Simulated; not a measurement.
# LiHF$_{2}$: what symmetry allows forces and stress to be

```
Li H F
1.0
     2.47456   -1.53573   -0.02183
     2.47456    1.53573   -0.02183
    -2.49060    0.00000    4.09587
Li H F
1 1 2
Direct
  0.00000 0.00000 0.00000
  0.00000 0.00000 0.50000
  0.14282 0.14282 0.75535
  0.85718 0.85718 0.24465
```

These are results of an electronic-structure code, DFT PBE, scalar-relativistic, plane waves, PAW, not measurements.

Settings: cutoff 420 eV, Γ-centred mesh 10×10×6 on the computed 4-atom cell, Gaussian smearing of 0.02 eV; no spin polarisation.

This distorted cell has space group C2/m, with 4 operations.

Task: Without a calculation: in which directions can each atom feel a force?

Result: A force must be left unchanged by every operation that keeps its atom in place, so it lies in the space that those operations leave fixed. Atoms that the group maps onto each other feel forces of one size.
| atom | site symmetry | operations at the site | equivalent to atom | allowed force (Cartesian) |
| --- | --- | --- | --- | --- |
| Li1 | 2/m | 4 | 1 | none |
| H2 | 2/m | 4 | 2 | none |
| F3 | m | 2 | 3 | in the plane normal to (0.00, 1.00, 0.00) |
| F4 | m | 2 | 3 | in the plane normal to (0.00, 1.00, 0.00) |

That leaves 2 independent force components of 12. A relaxation in this cell that keeps the symmetry moves the atoms in these directions alone.

Task: And the stress tensor?

Result: It must be invariant under the point group, which leaves 4 independent components: yz, xy vanish.

Task: Do the computed values obey this?

Result: Yes. Forces (eV/Å):
```
Li1  0.000  0.000  0.000
H2   0.000  0.000  0.000
F3   1.485  0.000  2.648
F4  -1.485  0.000 -2.648
```

Stress (GPa, compression positive, xx yy zz yz xz xy): 16.91 4.17 58.59 0.00 -11.06 0.00. The program imposes the same operations on density, forces and stress, so this confirms the analysis and is no independent test of the calculation.

The PBE single point behind this (4 atoms in its input) took 7.3 s of wall time on one thread (processor not recorded). Launch command: `dft run input.yaml --threads 1 --pin off --max-ram 1331MiB --backend cpu --events-out ev --progress --plain --runs-dir out`. The program was a development build.
